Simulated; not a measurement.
CaS:
```xyz
2
Lattice="0.0000 2.8479 2.8479 2.8479 0.0000 2.8479 2.8479 2.8479 0.0000" Properties=species:S:1:pos:R:3 pbc="T T T"
Ca     0.0000     0.0000     0.0000
S      2.8479     2.8479     2.8479
```

Tensor components refer to the Cartesian frame of this cell.

Give the high-frequency dielectric tensor and the Born effective charge tensors of the independent atoms from DFPT, DFT-r²SCAN with PAW potentials.


ε∞:
```
4.59  0.00  0.00
0.00  4.59  0.00
0.00  0.00  4.59
```
Z* of atom 1 (Ca), rows: field, columns: displacement, in e:
```
2.33  0.00  0.00
0.00  2.33  0.00
0.00  0.00  2.33
```
Z* of atom 2 (S), rows: field, columns: displacement, in e:
```
-2.33   0.00   0.00
 0.00  -2.33   0.00
 0.00   0.00  -2.33
```

Static charges for comparison (Bader): Ca1 +1.52, S2 -1.52 e. Born charges measure polarisation by displacement and can exceed these by far.

Space group Fm-3m (rock salt). The cell was relaxed with r²SCAN under the symmetry of its start; phonons on a q-mesh show no instability.

Potentials: the later of the program's two PAW sets.
